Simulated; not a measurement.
PbS (NiAs type, P6_3/mmc) under volume change, r²SCAN (plane waves, PAW), shape and atoms relaxed at each volume.

| V (Å³/atom) | E − E(relaxed) (meV/atom) | P (GPa) | gap on the k-mesh (eV) |
|---|---|---|---|
| 24.562 | (withheld) | (withheld) | (withheld) |
| 25.372 | 18.6 | 3.87 | 0.00 |
| 26.181 | 4.4 | 1.79 | 0.08 |
| 26.991 | 0.0 | 0.00 | 0.24 |
| 27.801 | (withheld) | (withheld) | (withheld) |
| 28.610 | 15.2 | -2.86 | 0.38 |
| 29.420 | 32.5 | -3.99 | 0.44 |

Question: What belongs in the gaps?

Answer: 
- 27.801, E − E(relaxed) (meV/atom): 4.0
- 27.801, P (GPa): -1.54
- 27.801, gap on the k-mesh (eV): 0.31
- 24.562, E − E(relaxed) (meV/atom): 44.1
- 24.562, P (GPa): 6.28
- 24.562, gap on the k-mesh (eV): 0.00

Question: What does a third-order Birch–Murnaghan fit give for V₀, B₀ and B′?

Answer: V₀ = 26.99 Å³/atom, B₀ = 55.1 GPa, B′ = 4.0.

The start of the workflow was typed in or built on a structure type; neither database checked (COD, Materials Project) lists it. It is not the phase usual at ambient conditions (space group No. 225). The r²SCAN relaxation kept the symmetry of its start; whether a distortion lowers the energy is not shown. Spin–orbit coupling is left out wherever it is not named.

Potentials: the later of the program's two PAW sets.
